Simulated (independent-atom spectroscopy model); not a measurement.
Ion backscattering of Li₃Mn₂CoO₆

Material: Li₃Mn₂CoO₆, density 4.252 g/cm³ (from a DFT-relaxed cell). Simulated ion backscattering from a thin film (Rutherford cross sections with L'Ecuyer screening, mean atomic weights, no energy loss or resonances); ideal resolution, and atoms about as light as the ion give no peak.

Conditions: 0.2 MeV ¹H ions, scattering angle 160°.

| energy (keV) | assignment | relative intensity | kinematic factor | cross section (b/sr) |
| --- | --- | --- | --- | --- |
| 113.4 | Li | 2.1 | 0.5671 | 0.297 |
| 156.6 | O | 30.9 | 0.7830 | 2.18 |
| 186.3 | Mn | 100.0 | 0.9313 | 21.1 |
| 187.2 | Co | 58.2 | 0.9358 | 24.6 |

Q: How do the shares of the listed intensity compare with the atomic fractions?

A: Mn: 52.3 % of the intensity, 16.7 % of the atoms; Co: 30.4 % of the intensity, 8.3 % of the atoms; O: 16.2 % of the intensity, 50.0 % of the atoms; Li: 1.1 % of the intensity, 25.0 % of the atoms. The Rutherford cross section grows roughly as Z².
